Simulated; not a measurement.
**Calculated with an electronic-structure code: CaAl₂Ge₂, vacancy hop by nudged elastic band**

Input:

```yaml
crystal:
  lattice:
    - [8.39093198, 2.3e-06, 0.0]
    - [-4.195464, 7.2667614, 0.0]
    - [0.0, 0.0, 7.210322]
  atoms:
    - { symbol: Ca, position: [-0.00220397, -0.0009697, 0.00236967] }
    - { symbol: Al, position: [0.32901306, 0.16482927, 0.36795043] }
    - { symbol: Ge, position: [0.16821699, 0.33577203, 0.25992204] }
    - { symbol: Ge, position: [0.33714464, 0.16725009, 0.73827815] }
    - { symbol: Ca, position: [0.00296044, 0.50559018, -0.00195343] }
    - { symbol: Al, position: [0.16890732, 0.83286203, 0.63102406] }
    - { symbol: Al, position: [0.33238162, 0.66555103, 0.37491543] }
    - { symbol: Ge, position: [0.16128659, 0.8325477, 0.26272282] }
    - { symbol: Ge, position: [0.32883426, 0.65831358, 0.73555075] }
    - { symbol: Ca, position: [0.50036714, -3.784e-05, 0.0038424] }
    - { symbol: Al, position: [0.67048709, 0.33555557, 0.63070504] }
    - { symbol: Al, position: [0.83003477, 0.16265179, 0.36937246] }
    - { symbol: Ge, position: [0.66732052, 0.33248386, 0.25726912] }
    - { symbol: Ge, position: [0.83390476, 0.16654952, 0.73742309] }
    - { symbol: Ca, position: [0.50119678, 0.4996074, 0.00125795] }
    - { symbol: Al, position: [0.66491958, 0.83471896, 0.6317724] }
    - { symbol: Al, position: [0.83067459, 0.66547785, 0.37254946] }
    - { symbol: Ge, position: [0.66523927, 0.83171815, 0.26402444] }
    - { symbol: Ge, position: [0.82937824, 0.66550489, 0.73093435] }
kpoints:
  mp_grid: { grid: [2, 2, 2] }
magnetization:
  spin_polarized: false
scf:
  occupations: { method: cold, width: 0.15 }
hamiltonian:
  pseudopotentials: { kind: paw }
  xc: pbe
basis:
  ecutwfc: 420
neb:
  images: 3
  relax_end_points: true
  climbing: true
  f_tol: 0.05
  max_iterations: 40
  order_check: false
  final_atoms:
    - { symbol: Ca, position: [-0.00220397, -0.0009697, 0.00236967] }
    - { symbol: Al, position: [0.32901306, 0.16482927, 0.36795043] }
    - { symbol: Ge, position: [0.16821699, 0.33577203, 0.25992204] }
    - { symbol: Ge, position: [0.33714464, 0.16725009, 0.73827815] }
    - { symbol: Ca, position: [0.00296044, 0.50559018, -0.00195343] }
    - { symbol: Al, position: [0.16890732, 0.83286203, 0.63102406] }
    - { symbol: Al, position: [0.33238162, 0.66555103, 0.37491543] }
    - { symbol: Ge, position: [0.16128659, 0.8325477, 0.26272282] }
    - { symbol: Ge, position: [0.32883426, 0.65831358, 0.73555075] }
    - { symbol: Ca, position: [0.50036714, -3.784e-05, 0.0038424] }
    - { symbol: Al, position: [0.67048709, 0.33555557, 0.63070504] }
    - { symbol: Al, position: [1.1675258, 0.3329345, 0.62713869] }
    - { symbol: Ge, position: [0.66732052, 0.33248386, 0.25726912] }
    - { symbol: Ge, position: [0.83390476, 0.16654952, 0.73742309] }
    - { symbol: Ca, position: [0.50119678, 0.4996074, 0.00125795] }
    - { symbol: Al, position: [0.66491958, 0.83471896, 0.6317724] }
    - { symbol: Al, position: [0.83067459, 0.66547785, 0.37254946] }
    - { symbol: Ge, position: [0.66523927, 0.83171815, 0.26402444] }
    - { symbol: Ge, position: [0.82937824, 0.66550489, 0.73093435] }
```

Launch command:

```bash
dft run input.yaml --threads 4 --pin off --max-ram 8192MiB --backend cpu --events-out ev --progress --plain --runs-dir out
```

Origin of the cell: a database entry, scaled a little.

The cell is 2×2×1 cells of CaAl2Ge2 with one Al taken out; atom 12 (Al) hops into the empty site, 3.08 Å away before the end points are relaxed. All atoms were shaken by about 0.02 Å first.

Output (shortened):

```
Warning: neb: disabling space-group detection — the band's intermediate images generally break the endpoint symmetry, so no spatial operation reduces the k-mesh or symmetrises the density, ex […]
Pseudopotentials: kind: paw
Pseudopotential: Ca, paw, valence charge 10, recommended cutoff 420 eV (normal), Ca.paw
Pseudopotential: Al, paw, valence charge 3, recommended cutoff 420 eV (normal), Al.paw
Pseudopotential: Ge, paw, valence charge 14, recommended cutoff 420 eV (normal), Ge.paw
Functional definition: PBE
  exchange = pbe_x(kappa = kappa, mu = beta*pi^2/3)
  correlation = pbe_c(beta = beta)
parallel-image band execution: 3 concurrent image workers
NEB image 0
Crystal: 19 atoms, lattice volume = 439.649 Å³
Basis set: ecut = 420 eV, 8527 PW (Γ), exchange–correlation on 120×120×100 points (8 copies of the dense FFT grid, shifted against one another)
[… 9 lines left out …]
Initial density: superposition of atomic densities (neutral atoms: chi_scale 0, normalization atom), corrected by the library's trained network
Functional: x = pbe(κ = 0.804, μ = 0.219515), c = pbe(β = 0.066725)
SCF iter   1: F=—  HF=-45395.431336 eV  Δρ=3.00e-3  dr2=2.42e-1
SCF iter   2: F=—  HF=-45395.409604 eV  S|Δr|=    0.00e0  Δρ=2.00e-3  dr2=1.21e-1
SCF iter   3: F=—  HF=-45395.384347 eV  S|Δr|=    0.00e0  Δρ=7.51e-4  dr2=7.05e-3
[… 4 lines left out …]
SCF iter   8: F=—  HF=-45395.381895 eV  S|Δr|=    0.00e0  Δρ=1.64e-5  dr2=1.73e-6
SCF iter   9: F=—  HF=-45395.381894 eV  S|Δr|=    0.00e0  Δρ=6.06e-6  dr2=4.23e-7
SCF iter  10: F=-45395.381894 eV  HF=-45395.381894 eV  S|Δr|=    0.00e0  Δρ=2.44e-6  dr2=7.91e-8
NEB iter   1: max|band force component| = 4.875e0 eV/Å  barrier→ = 2.7055 eV  barrier← = 2.7055 eV  Δτ_max = 0.2000 Å  (52 SCF iters)
NEB iter   2: max|band force component| = 1.237e0 eV/Å  barrier→ = 1.2823 eV  barrier← = 1.2823 eV  Δτ_max = 0.0783 Å  (27 SCF iters)
NEB iter   3: max|band force component| = 4.707e-1 eV/Å  barrier→ = 1.1107 eV  barrier← = 1.1107 eV  CI = image 2  Δτ_max = 0.0458 Å  (24 SCF iters)
NEB iter   4: max|band force component| = 5.811e-2 eV/Å  barrier→ = 1.0798 eV  barrier← = 1.0798 eV  CI = image 2  Δτ_max = 0.0177 Å  (22 SCF iters)
NEB iter   5: max|band force component| = 2.081e-2 eV/Å  barrier→ = 1.0776 eV  barrier← = 1.0776 eV  CI = image 2  Δτ_max = 0.0000 Å  (21 SCF iters)
--- NEB band (5 images, 5 band iterations, 146 SCF iterations, 121 more in tests of the images' electronic states and relaxations of end points) ---
  forward barrier  = 1.077635 eV
  backward barrier = 1.077618 eV
  lagrangian_above_aufbau_ev (what the smearing adds, to first order; not taken off the barriers): saddle image -0.025933 eV, end points -0.006768 and -0.007118 eV
  climbing image's point = of an order that was not read
  energies are F+E_penalty+E_count in eV, relative to image 0
  image     s (Å)  Δ vs image 0  max|band force component| (eV/Å)
      0    0.0000      0.000000                                 —
      1    0.8043      0.449862                          9.969e-3
  *   2    1.6085      1.077635                          2.081e-2
      3    2.4132      0.449326                          9.891e-3
      4    3.2182      0.000017                                 —
```

The converged band:

```
image  path over all atoms (Å)  ΔF (eV)  Al x     y  z (Å)
    0                     0.00    0.000  6.32  1.22   2.71
    1                     0.80    0.450  6.78  1.49   3.12
    2                     1.61    1.078  7.34  1.81   3.60
    3                     2.41    0.449  7.90  2.14   4.09
    4                     3.22    0.000  8.36  2.40   4.50
```

Highest image (2), forces in eV/Å:

```xyz
19
Lattice="8.391 0.000 0.000 -4.195 7.267 0.000 0.000 0.000 7.210" Properties=species:S:1:pos:R:3:forces:R:3 pbc="T T T" image=2
Ca    0.020   -0.043    0.000   -0.012    0.021    0.000
Al    2.133    1.244    2.711   -0.004    0.017   -0.001
Ge    0.138    2.500    1.657   -0.004   -0.002    0.000
Ge    1.944    1.258    5.273    0.001    0.003    0.000
Ca   -2.123    3.669    0.000    0.012   -0.021    0.000
Al   -2.100    6.053    4.530    0.013    0.007    0.006
Al    0.048    4.857    2.711    0.013   -0.012   -0.001
Ge   -2.088    6.060    1.903   -0.003   -0.002    0.006
Ge   -0.035    4.686    5.273    0.003    0.000    0.000
Ca    4.107   -0.053    0.040    0.016    0.009   -0.003
Al    4.154    2.383    4.499    0.004   -0.017    0.001
Al    7.339    1.813    3.605    0.000    0.000    0.000
Ge    4.343    2.369    1.936   -0.001   -0.002    0.000
Ge    6.149    1.126    5.552    0.004    0.002    0.000
Ca    2.180    3.679   -0.041   -0.016   -0.009    0.004
Al    2.044    6.037    4.499   -0.013    0.012    0.001
Al    4.192    4.841    2.680   -0.013   -0.007   -0.007
Ge    2.127    6.208    1.936   -0.003    0.000    0.000
Ge    4.180    4.834    5.306    0.003    0.002   -0.006
```

Barrier of this path: 1.08 eV forwards, 1.08 eV backwards, after 5 band iterations.

Caveats: no moments, though an odd count or open d shells may carry them; the k mesh is coarse if the cell is a metal; a small cell with a neutral vacancy and no spin, whose shape can make like sites unlike; the cell is held at a rescaled volume, and strain moves barriers; the hop was drawn among near neighbours and need not be the easiest path; few images and a loose tolerance, and neither the top nor the ends were tested for their order.

The run took 3.9 min on 4 threads of Arm Neoverse V1, on a shared host, peak memory 2.1 GiB, from the program's own first density.
